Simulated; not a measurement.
The relaxed structure here is a generated cell of Cu: the first start was made by a random draw of sites in a space group, and the end was not matched to a known phase here, so it may be hypothetical. Known forms of Cu include space group No. 225.

One stationary structure of Cu. Calculation: PBE (plane waves to 420 eV, PAW, scalar-relativistic).

```
CELL_PARAMETERS angstrom
      0.00000     2.14132     4.58411
      1.28136     0.00000     4.58411
      1.28136     2.14132     0.00000
ATOMIC_POSITIONS crystal
  Cu 0.13243 0.13243 0.86757
  Cu 0.86757 0.86757 0.13243
```

Q: Determine the symmetry and give the standard cell with its independent sites.

A: Space group Fmmm (No. 69); a = 2.5627 Å, b = 4.2826 Å, c = 9.1682 Å, α = β = γ = 90.00°

| atom | site | symmetry | x | y | z |
|---|---|---|---|---|---|
| Cu | 8i | mm2 | 0.0000 | 0.0000 | 0.1324 |

Q: Give the shortest distances between elements (the closest pairs, up to four, under 3.6 Å).

A: Cu–Cu 2.43 Å.

```yaml
volume_per_atom: 12.58 Å³
density: 8.39 g/cm³
band_gap: zero (metallic)
Density of states at the Fermi level: about 0.29 states/eV/atom (0.05 eV Fermi–Dirac broadening, 21×21×21 k-mesh)
```

No spin polarisation in the result.

The run could not lose the symmetry of its start: the end is stationary, and may be a saddle point rather than a minimum.
